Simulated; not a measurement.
## Property card for Li

Li:
```
Li
1.0
    0.00000     2.09123     2.09123
    2.09123     0.00000     2.09123
    2.09123     2.09123     0.00000
Li
1
Direct
  0.00000   0.00000   0.00000
```

Space group Fm-3m (No. 225), fcc (Cu type); conventional cell a = 4.182 Å, b = 4.182 Å, c = 4.182 Å, α = 90.00°, β = 90.00°, γ = 90.00°.

Method: DFT-PBE+D3(BJ) with PAW potentials. The cell and atoms are relaxed at this level. Other levels are named where they apply.

Cell and energy:

| Item | Result |
|---|---|
| Volume per atom | 18.29 Å³ |
| Density | 0.63 g/cm³ |

Electronic structure:

| Item | Value |
|---|---|
| Electronic character | metallic (no gap) |
| Density of states at the Fermi level | 0.50 states/eV per atom (mean over ±0.08 eV) |

The first step of the workflow began from a Materials Project structure, measured or hypothetical; the Crystallography Open Database files this formula in space group No. 225, but the cells were not matched. It is not the phase usual at ambient conditions (space group No. 229). The cell was relaxed with PBE+D3(BJ) under the symmetry of its start; whether a distortion lowers the energy is not shown. The pairwise dispersion correction was not fitted to metals.

Potentials: the later of the program's two PAW sets.
